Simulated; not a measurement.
Values for one crystal, relaxed and computed with DFT-PBE with PAW potentials; other levels are named.

| Property | Value |
|---|---|
| Volume per atom | 35.43 Å³ |
| Band gap | 0.83 eV (direct) |
| Electron effective mass | 0.11, 0.11, 0.32 mₑ (principal values) |
| Hole effective mass | 0.092, 0.092, 0.52 mₑ (principal values) |
| Conduction-band minimum | at L (4 equivalent valleys) |
| Pressure derivative B′ | 4.5 |
| Formation energy from the elements (no fitted shifts) | -0.41 eV/atom |

Q: Pick the material that matches.
A) RbBr, rock salt
B) CaS, rock salt
C) TePb, rock salt
D) AgBr, rock salt

A: C, TePb, rock salt

Space group Fm-3m (rock salt). Symmetry was held in the PBE relaxation. The volume moved by -29 % from the start of the relaxation. The references are the lowest solids computed at this level, not always the standard phases. Scalar-relativistic: spin–orbit coupling is off unless named, which matters more the heavier the elements.

Potentials: the later of the program's two PAW sets.
